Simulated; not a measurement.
The relaxed structure here is a generated cell of V3Si: the first start was made by placing the elements on the sites of a structure type, and the end was not matched to a known phase here, so it may be hypothetical. Known forms of V3Si include space group No. 223.

The end point of a relaxation of V₃Si. The numbers are results of PBEsol (plane waves to 420 eV, PAW, scalar-relativistic), not measurements.

```
CELL_PARAMETERS angstrom
      5.40260     0.00000     0.00000
      0.00000     7.86227     0.00000
      0.00000     0.00000     4.89235
ATOMIC_POSITIONS crystal
  V  0.01679 0.75000 0.87675
  V  0.51679 0.75000 0.62325
  V  0.98321 0.25000 0.12325
  V  0.48321 0.25000 0.37675
  V  0.22623 0.52156 0.37842
  V  0.72623 0.97844 0.12158
  V  0.77377 0.02156 0.62158
  V  0.27377 0.47844 0.87842
  V  0.77377 0.47844 0.62158
  V  0.27377 0.02156 0.87842
  V  0.22623 0.97844 0.37842
  V  0.72623 0.52156 0.12158
  Si 0.41973 0.75000 0.10909
  Si 0.91973 0.75000 0.39091
  Si 0.58027 0.25000 0.89091
  Si 0.08027 0.25000 0.60909
```

Q: Find the space group and the Wyckoff positions (tolerance 0.01 Å).

A: Space group Pnma (No. 62); a = 5.4026 Å, b = 7.8623 Å, c = 4.8924 Å, α = β = γ = 90.00°

```json
[
 {"atom": "V", "site": "4c", "symmetry": ".m.", "x": "0.4832", "y": "0.2500", "z": "0.3767"},
 {"atom": "V", "site": "8d", "symmetry": "1", "x": "0.2262", "y": "0.5216", "z": "0.3784"},
 {"atom": "Si", "site": "4c", "symmetry": ".m.", "x": "0.0803", "y": "0.2500", "z": "0.6091"}
]
```

This is the AFLOW prototype AB3_oP16_62_c_cd (D0_11, as in Fe3C).

Q: Give the shortest distances between elements (the closest pairs, up to four, under 3.6 Å).

A: Si–V 2.43 Å; V–V 2.48 Å; Si–Si 3.03 Å.

```json
{
 "volume_per_atom": "12.99 Å³",
 "band_gap": "zero (metallic)",
 "Density of states at the Fermi level": "about 0.81 states/eV/atom (0.05 eV Fermi–Dirac broadening, 7×5×8 k-mesh)",
 "magnetic_moment": "zero (the starting moments vanished)"
}
```

No spin polarisation in the result: the starting moments vanished.

The run could not lose the symmetry of its start, so the end can be a saddle point.
